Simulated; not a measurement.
A starting guess for Cr:

```yaml
crystal:
  lattice:
    - [-1.44195, 1.44195, 1.44195]
    - [1.44195, -1.44195, 1.44195]
    - [1.44195, 1.44195, -1.44195]
  atoms:
    - { symbol: Cr, position: [0.00000, 0.00000, 0.00000] }
```

Spin-polarised; directions of the starting spins, atom by atom: ↑.

**Question.** What pressure does DFT-PBEsol with PAW potentials find here?

**Answer.** -17.7 GPa.

**Question.** Cell and atoms are relaxed under the start's symmetry. What changes?

**Answer.** The volume shrinks by 7.0 % and the energy changes by -49 meV/atom; space group Im-3m. Structure at the end of this first relaxation, on a 16×16×16 k-mesh:
```yaml
crystal:
  lattice:
    - [-1.40734, 1.40734, 1.40734]
    - [1.40734, -1.40734, 1.40734]
    - [1.40734, 1.40734, -1.40734]
  atoms:
    - { symbol: Cr, position: [0.00000, 0.00000, 0.00000] }
```

The PBEsol relaxation kept the symmetry of its start. The workflow began spin-polarised and lost its moments. Textbook magnetic order: a spin-density-wave antiferromagnet.

Potentials: the earlier of the program's two PAW sets. The files were generated under PBE; for other functionals the program regenerates the frozen cores, and for LDA and PBEsol the local potential too.
